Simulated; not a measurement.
Ti$_{3}$AlC (anti-perovskite, Pm-3m) at seven volumes, LDA (plane waves, PAW), scaled uniformly. One row is withheld.

| V (Å³/atom) | P (GPa) |
|---|---|
| 12.593 | 19.60 |
| 13.008 | ? |
| 13.423 | 5.58 |
| 13.838 | 0.00 |
| 14.253 | -4.80 |
| 14.669 | -8.92 |
| 15.084 | -12.47 |

Fit the shown pressures and predict the withheld one.

P = (3/2)B₀(x^(7/2) − x^(5/2))[1 + (3/4)(B′ − 4)(x − 1)] with x = (V₀/V)^(2/3). Least squares on the six rows gives V₀ = 13.838 Å³/atom, B₀ = 172 GPa, B′ = 4.02. At V = 13.008, x = 1.0421 and P = 12.05 GPa. The run itself gave 12.07 GPa.

The first step of the workflow began from a Materials Project structure, measured or hypothetical; the Crystallography Open Database copy checked does not list it. Whether it is the stable phase at ambient conditions was not checked. The LDA relaxation kept the symmetry of its start; of distortions, only those at the zone centre were tested. The run is not spin-polarised.

Potentials: the earlier of the program's two PAW sets. The files were generated under PBE; for other functionals the program regenerates the frozen cores, and for LDA and PBEsol the local potential too.
